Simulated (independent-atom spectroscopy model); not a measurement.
# X-ray reflectivity of Bi₂Se₃ / BaTiO₃ / GaAs / SiC

Simulated: specular X-ray reflectivity by Parratt recursion with Névot-Croce roughness and Henke factors; no beam divergence or background; θ is the grazing angle of incidence, not 2θ. Photon energy 8047.8 eV; layers from the top.

```tsv
layer	density (g/cm³)	thickness (nm)	roughness of its top (nm)
Bi₂Se₃	6.06	6.1	0.69
BaTiO₃	5.75	9.54	0.86
GaAs	5.31	2.23	0.31
SiC	3.21	substrate	0.26
```

```
θ (°)  log₁₀ R
  0.1    -0.03
 0.15    -0.04
  0.2    -0.06
 0.25    -0.10
  0.3    -0.23
 0.35    -0.59
  0.4    -1.43
 0.45    -1.69
  0.5    -1.73
 0.55    -2.10
  0.6    -2.54
 0.65    -2.51
  0.7    -2.52
 0.75    -2.76
  0.8    -3.08
 0.85    -3.12
  0.9    -3.11
 0.95    -3.30
    1    -3.71
 1.05    -3.87
  1.1    -3.68
 1.15    -3.70
  1.2    -4.05
 1.25    -4.77
  1.3    -4.40
 1.35    -4.08
  1.4    -4.14
 1.45    -4.58
  1.5    -6.10
 1.55    -4.88
  1.6    -4.50
 1.65    -4.55
  1.7    -4.98
 1.75    -6.35
  1.8    -5.34
 1.85    -4.95
  1.9    -4.99
 1.95    -5.38
    2    -6.18
 2.05    -5.74
```

The reflectivity stays below one half from 0.35° on. Away from its ends the grid shows 6 minima deeper than 0.02 in log₁₀ R, and log₁₀ R is -5.7 at 2.05°.
